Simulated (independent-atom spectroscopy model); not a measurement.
Model calculation of the angle-resolved photoelectron peak ratio of a uniform film on a substrate, with effective attenuation lengths from TPP-2M inelastic mean free paths (nominal band gaps) corrected for elastic scattering by the single-scattering albedo, Dirac-Hartree-Slater cross sections, magic-angle geometry in the dipole approximation. Angles are from the surface normal. Film Cu (7.92 g/cm³) on MgO (3.58 g/cm³), photon energy 5414.7 eV, peaks Cu 2s (film) and Mg 1s (substrate).

Attenuation lengths: 4.69 nm for the film peak in the film, 4.49 nm for the substrate peak in the film and 7.19 nm in the substrate.

Task: The model is R = R∞·[1 − exp(−d/(L_f cos θ))]/exp(−d/(L_s cos θ)), with L_f and L_s the lengths of the film and substrate peaks in the film, and R∞ = 1.190 the ratio of the two bulk signals. How thick is the film?

| emission angle (°) | film/substrate ratio |
| --- | --- |
| 0 | 2.89 |
| 10 | 2.97 |
| 20 | 3.23 |
| 30 | 3.76 |
| 40 | 4.79 |
| 45 | 5.66 |
| 50 | 6.99 |
| 55 | 9.17 |

Result: d = 5.6 nm. At normal emission 1 − exp(−d/L_f) = 0.697 and exp(−d/L_s) = 0.287, which gives R ≈ 2.89.
